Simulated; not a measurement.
Phonons of hypothetical Pd (diamond) at Γ, L = (0.5, 0.0, 0.0), X = (0.5, 0.5, 0.0).

hypothetical Pd (diamond)

```
Pd
1.0
    0.00000     2.90459     2.90459
    2.90459     0.00000     2.90459
    2.90459     2.90459     0.00000
Pd
2
Direct
  0.75000   0.75000   0.75000
  0.50000   0.50000   0.50000
```

Calculation: PBE (plane waves to 420 eV, PAW, scalar-relativistic). DFPT wavenumbers on a 14×14×14 k mesh, in cm⁻¹ and rounded to 5; i marks imaginary ones, q is in fractions of the reciprocal vectors of the cell shown, and the three acoustic modes at Γ are left out. Pd is run without spin polarisation. Pd was placed on the diamond prototype; in this space group it isn't among the measured cells at hand, so it is a hypothetical phase, unless it forms under other conditions; the measured ambient cells at hand have space group No. 225. Pd was relaxed with its symmetry unable to fall.

```csv
q,wavenumbers (cm⁻¹)
Γ,185 (×3)
"L = (0.5, 0.0, 0.0)","50i (×2), 75, 170, 180 (×2)"
"X = (0.5, 0.5, 0.0)","60i (×2), 125 (×2), 190 (×2)"
```

The structure is unstable at this level: the lowest mode is 60i cm⁻¹ at X = (0.5, 0.5, 0.0).

Highest mode: 190 cm⁻¹ at X = (0.5, 0.5, 0.0).
